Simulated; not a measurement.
MoN:
```xyz
2
Lattice="0.0000 2.1675 2.1675 2.1675 0.0000 2.1675 2.1675 2.1675 0.0000" Properties=species:S:1:pos:R:3 pbc="T T T"
N      0.0000     0.0000     0.0000
Mo     2.1675     2.1675     2.1675
```

Relaxed with PBE. Special points in fractions of this cell's reciprocal vectors: Γ (0.000, 0.000, 0.000); X (0.500, 0.000, 0.500); U (0.625, 0.250, 0.625); K (0.375, 0.375, 0.750); L (0.500, 0.500, 0.500); W (0.500, 0.250, 0.750).

Task: List the band energies nearest the Fermi level at these points for plane-wave PAW PBE with spin–orbit coupling.

Result: In eV from the Fermi level; about four levels below and three above (degenerate sets whole), none deeper than 8.9 eV; … stands for higher levels left out; points with the same levels are listed once.

| k | below | above |
|---|---|---|
| Γ | -1.15 -1.15 -1.15 -1.15 | … |
| X | -4.22 -4.22 -4.10 -4.10 | 0.37 0.37 1.40 1.40 |
| U | -5.95 -5.95 -2.35 -2.35 | 0.80 0.80 1.25 1.25 |
| L | -7.40 -7.40 -7.37 -7.37 | 0.36 0.36 0.38 0.38 |
| W | -0.68 -0.68 -0.63 -0.63 | 1.47 1.47 2.38 2.38 |

Space group Fm-3m (rock salt). A made-up cell: these elements were put on the sites of a structure type; the Crystallography Open Database copy checked does not list it. COD files the formula under space group No. 186, so this cell is another polymorph or a model. Whether it is the stable phase at ambient conditions was not checked. The PBE relaxation kept the symmetry of its start. At this level the phase is mechanically unstable. No spin polarisation was allowed. With an odd number of electrons in the cell and no spin polarisation, the count alone makes it a metal.

Potentials: the later of the program's two PAW sets.
